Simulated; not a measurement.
Ti2CH2O2:
```yaml
crystal:
  lattice:
    - [3.04675, 0.00000, 0.00000]
    - [-1.52338, 2.63856, 0.00000]
    - [0.00000, 0.00000, 40.00000]
  atoms:
    - { symbol: H, position: [0.33333, 0.66667, 0.41578] }
    - { symbol: O, position: [0.33333, 0.66667, 0.43985] }
    - { symbol: Ti, position: [0.66667, 0.33333, 0.47139] }
    - { symbol: C, position: [0.00000, 0.00000, 0.50000] }
    - { symbol: Ti, position: [0.33333, 0.66667, 0.52861] }
    - { symbol: O, position: [0.66667, 0.33333, 0.56015] }
    - { symbol: H, position: [0.66667, 0.33333, 0.58422] }
```
The layer is periodic in x and y and isolated along z.

Relaxed with r²SCAN+D4. Special points in fractions of this cell's reciprocal vectors: Γ (0.000, 0.000, 0.000); M (0.500, 0.000, 0.000); K (0.333, 0.333, 0.000).

Question: List the band energies nearest the Fermi level at these points for r²SCAN+D4 in a plane-wave PAW code.

Answer: In eV from the Fermi level; about four levels below and three above (degenerate sets whole), none deeper than 8.9 eV; … stands for higher levels left out; points with the same levels are listed once.

```
k                          below           above
-  -----------------------------  --------------
Γ        -2.54 -2.54 -0.26 -0.04  0.03 0.03 0.18
M        -5.10 -3.69 -3.04 -1.95          1.63 …
K  -6.61 -6.61 -4.68 -4.68 -3.69  0.71 1.03 1.03
```

Space group P-3m1 (M2XT2 MXene (fcc sites)-type). The layer was typed in or built on a layer type; whether it exists free-standing was not checked. The cell was relaxed with r²SCAN+D4 under the symmetry of its start; whether a distortion lowers the energy is not shown. The run is not spin-polarised. Without spin polarisation and U, an open-shell compound can come out a false metal.

Potentials: the later of the program's two PAW sets.
